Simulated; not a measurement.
A run. Input:

Input:
```yaml
crystal:
  lattice:
    - [3.2780989838, 0.0, 0.0]
    - [-1.6390494919, 2.8389169961, 0.0]
    - [0.0, 0.0, 13.5347226952]
  atoms:
    - { symbol: Sn, position: [0.3333333333, 0.6666666667, 0.75] }
    - { symbol: Sn, position: [0.6666666667, 0.3333333333, 0.25] }
    - { symbol: Ta, position: [0.3333333333, 0.6666666667, 0.0802760309] }
    - { symbol: Ta, position: [0.6666666667, 0.3333333333, 0.5802760309] }
    - { symbol: Ta, position: [0.6666666667, 0.3333333333, 0.9197239691] }
    - { symbol: Ta, position: [0.3333333333, 0.6666666667, 0.4197239691] }
    - { symbol: N, position: [0.0, 0.0, 0.0] }
    - { symbol: N, position: [0.0, 0.0, 0.5] }
kpoints:
  mp_grid: { grid: [14, 14, 3] }
basis: { xc_grid: 2 }
hamiltonian:
  xc: pbe
  pseudopotentials: { paw: { folder: ./paw }, kind: paw }
scf:
  occupations: { method: gaussian, width: 0.05 }
relax:
  f_tol: 0.01
  max_steps: 60
  cell: { stress_tol: 0.015 }
output: { eigenvalues: true }
```

Output (shortened):

```
Pseudopotential: Sn, paw, valence charge 14
Pseudopotential: Ta, paw, valence charge 13
Pseudopotential: N, paw, valence charge 5
Functional definition: PBE
Crystal: 8 atoms, lattice volume = 125.958 Å³
Basis set: ecut = 420 eV, 2493 PW (Γ), exchange–correlation on 48×48×192 points (8 copies of the dense FFT grid, shifted against one another)
Bands: 54, of which v1, the nominal top of the filled ones, is band 45 counted from 1 (44 counted from 0)
Symmetry: 24 space group operations
Space group: P63/mmc (ITA 194), of the structure as read, at distance tolerance 5.0e-5 Å
k-points: 48 of 588
SCF 1 converged in 7 iterations: F = -52552.482692 eV  dr2 = 2.38e-8
relax step   1: F+E_penalty+E_count = -52552.48269234 eV  Δ(F+E_penalty+E_count) = +0.000e0 eV  max|allowed force component| = 8.445e-2 eV/Å  Δτ_max = 0.0000 Å  P = -0.069 GPa  Ω = 125.958 Å³  (7 SCF iters, dr2 threshold 1.00e-7 eV, accepted)
Crystal: 8 atoms, lattice volume = 125.423 Å³
SCF 2 converged in 6 iterations: F = -52552.486187 eV  dr2 = 1.91e-8
relax step   2: F+E_penalty+E_count = -52552.48618693 eV  Δ(F+E_penalty+E_count) = -3.495e-3 eV  max|allowed force component| = 4.825e-2 eV/Å  Δτ_max = 0.0096 Å  P = +0.159 GPa  Ω = 125.423 Å³  energy of the carried Pulay correction = +3.586e-4 eV  (6 SCF …
Crystal: 8 atoms, lattice volume = 125.699 Å³
SCF 3 converged in 6 iterations: F = -52552.486382 eV  dr2 = 9.87e-10
relax step   3: F+E_penalty+E_count = -52552.48638250 eV  Δ(F+E_penalty+E_count) = -1.956e-4 eV  max|allowed force component| = 3.364e-4 eV/Å  Δτ_max = 0.0034 Å  P = -0.098 GPa  Ω = 125.699 Å³  energy of the carried Pulay correction = +1.732e-4 eV  (6 SCF …
Crystal: 8 atoms, lattice volume = 125.610 Å³
SCF 4 converged in 6 iterations: F = -52552.486464 eV  dr2 = 2.40e-11
relax step   4: F+E_penalty+E_count = -52552.48646409 eV  Δ(F+E_penalty+E_count) = -8.160e-5 eV  max|allowed force component| = 5.571e-3 eV/Å  Δτ_max = 0.0001 Å  P = +0.044 GPa  Ω = 125.610 Å³  energy of the carried Pulay correction = +2.325e-4 eV  (6 SCF …
Crystal: 8 atoms, lattice volume = 125.631 Å³
SCF 5 converged in 6 iterations: F = -52552.486455 eV  dr2 = 8.25e-12
relax step   5: F+E_penalty+E_count = -52552.48645508 eV  Δ(F+E_penalty+E_count) = +9.019e-6 eV  max|allowed force component| = 1.837e-4 eV/Å  Δτ_max = 0.0002 Å  P = +0.001 GPa  Ω = 125.631 Å³  energy of the carried Pulay correction = +2.188e-4 eV  (6 SCF …
Crystal: 8 atoms, lattice volume = 125.631 Å³
SCF 6 converged in 9 iterations: F = -52552.486289 eV  dr2 = 6.27e-16
relax step   6: F+E_penalty+E_count = -52552.48628897 eV  Δ(F+E_penalty+E_count) = +1.661e-4 eV  max|allowed force component| = 2.033e-4 eV/Å  Δτ_max = 0.0000 Å  P = -0.001 GPa  Ω = 125.631 Å³  stress off target by 5.01e-3 GPa  SCF on the basis re-selected at …
SCF converged after 9 iterations
Stability not checked: this state was not tested for a lower state beside it, because too few of the mixer's solves of this state at the end of the SCF gave a …
Free energy (F): -52552.486289 eV
Harris-Foulkes:  -52552.486289 eV  (|F-HF|=0.00e0)
Internal energy: -52552.480092 eV  (E = F + TS)
E sigma→0 (E₀):  -52552.483190 eV
Entropy (-TS):   -0.006197 eV (-0.775 meV/atom)
Fermi energy:    17.964974 eV
--- Per-component energies (eV) ---
  E_band       = -448.333313
  E_kinetic    = 2175.914852
  E_local      = -4333.908199  (includes V_loc(G=0)·N_el)
  E_nonlocal   = 315.256237
  E_hartree    = 1873.336444
  E_xc         = -1658.159477
  E_vxc        = -1249.873665  (∫ρ·V_xc dr)
  E_paw        = -42215.463904  (= ΣΔE_a)
  E_vpaw       = -1102.398062  (= ΣTr[D̂ρ^β])
  E_aug_tail   = 0.002635  (compensation charges beyond the density's cutoff)
  E_ewald      = -8709.458681
  E_smearing   = -0.006197  (= −TS)
  E_closure    =  0.000000  (closes the sum)
  Σ components = -52552.486289   (vs F -52552.486289, Δ=0.00e0)
--- Forces (eV/Å), atoms counted from 1 ---
  atom   1  Sn     0.00000000     0.00000000     0.00000000
  atom   2  Sn     0.00000000     0.00000000     0.00000000
  atom   3  Ta     0.00000000     0.00000000     0.00020330
  atom   4  Ta     0.00000000     0.00000000     0.00020330
  atom   5  Ta     0.00000000     0.00000000    -0.00020330
  atom   6  Ta     0.00000000     0.00000000    -0.00020330
  atom   7  N      0.00000000     0.00000000     0.00000000
  atom   8  N      0.00000000     0.00000000     0.00000000
  max |Σ_I F_I| component: 5.55e-17 eV/Å
--- Stress (GPa, compression-positive) ---
       -0.003915       0.000000       0.000000
        0.000000      -0.003915       0.000000
        0.000000       0.000000       0.005011
  P = ⅓ Tr σ = -0.0009 GPa (-0.009 kbar)
--- Band table (eV; the first three rows and the last of 48) ---
  k-point 0: bands = ["-50.8199", "-50.8198", "-50.7505", "-50.7504", "-17.7014", "-17.6971", "-17.2612", "-17.2612", "-17.2612", "-17.2612", "-17.1342", "-17.1342", "-17.1341", "-17.1341", "-17.0377", "-17.0325", "-3.8729", "-3.8729", "-3.8729", "-3.8729", …
  k-point 1: bands = ["-50.8199", "-50.8198", "-50.7505", "-50.7504", "-17.7004", "-17.6982", "-17.2612", "-17.2612", "-17.2612", "-17.2612", "-17.1342", "-17.1342", "-17.1342", "-17.1342", "-17.0364", "-17.0338", "-3.8729", "-3.8729", "-3.8729", "-3.8729", …
  k-point 2: bands = ["-50.8181", "-50.8181", "-50.7503", "-50.7503", "-17.6974", "-17.6933", "-17.2891", "-17.2888", "-17.2700", "-17.2700", "-17.1475", "-17.1473", "-17.1344", "-17.1343", "-17.0335", "-17.0289", "-3.8748", "-3.8748", "-3.8634", "-3.8633", …
  k-point 47: bands = ["-50.7666", "-50.7666", "-50.7610", "-50.7609", "-17.6793", "-17.6793", "-17.6162", "-17.6158", "-17.5924", "-17.5920", "-17.3133", "-17.3131", "-17.1381", "-17.1374", "-17.1131", "-17.1126", "-3.8108", "-3.8108", "-3.7936", "-3.7934", …
--- Relaxed structure (5 steps of the walk, 5 accepted, 1 SCFs on fresh bases) ---
  F+E_penalty+E_count = -52552.48628897 eV   max|allowed force component| = 2.033e-4 eV/Å   (the final SCF, on the basis selected at the relaxed cell)
  cell:  # Å, volume = 125.6309 Å³
    - [3.264306288102601, 0.0, 0.0]
    - [-1.6321531440513004, 2.8269721712301368, 0.0]
    - [0.0, 4.122616131967975e-19, 13.613950364964138]
  atoms:
    - { symbol: Sn, position: [0.33333333333333337, 0.6666666666666667, 0.7500000000000001] }
    - { symbol: Sn, position: [0.6666666666666667, 0.33333333333333337, 0.25000000000000006] }
    - { symbol: Ta, position: [0.33333333333333337, 0.6666666666666667, 0.08075440971575203] }
    - { symbol: Ta, position: [0.6666666666666667, 0.33333333333333337, 0.5807544097157521] }
    - { symbol: Ta, position: [0.6666666666666667, 0.33333333333333337, 0.919245590284248] }
    - { symbol: Ta, position: [0.33333333333333337, 0.6666666666666667, 0.41924559028424807] }
    - { symbol: N, position: [0.0, 0.0, 0.0] }
    - { symbol: N, position: [0.0, 0.0, 0.5000000000000001] }
```

Cost: around 100 core-seconds (rough) on shared cores.

Space group P6_3/mmc. The start of the workflow was typed in or built on a structure type; neither database checked (COD, Materials Project) lists it. Whether it is the stable phase at ambient conditions was not checked. Symmetry was held in the PBE relaxation; whether a distortion lowers the energy is not shown. No spin polarisation was allowed. Spin–orbit coupling is left out wherever it is not named.

Potentials: the earlier of the program's two PAW sets.

The program is a plane-wave DFT code.
